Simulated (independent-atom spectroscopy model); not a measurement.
## Ion backscattering of Ce₂Al₆CuAu

Material: Ce₂Al₆CuAu, density 5.936 g/cm³ (from a DFT-relaxed cell). Simulated ion backscattering from a thin film (Rutherford cross sections with L'Ecuyer screening, mean atomic weights, no energy loss or resonances); ideal resolution, and atoms about as light as the ion give no peak.

Conditions: 2 MeV ⁴He ions, scattering angle 150°.

| energy (keV) | assignment | relative intensity | kinematic factor | cross section (b/sr) |
| --- | --- | --- | --- | --- |
| 1145 | Al | 14.7 | 0.5724 | 0.242 |
| 1581 | Cu | 12.5 | 0.7903 | 1.24 |
| 1798 | Ce | 100.0 | 0.8988 | 4.94 |
| 1854 | Au | 92.3 | 0.9270 | 9.13 |
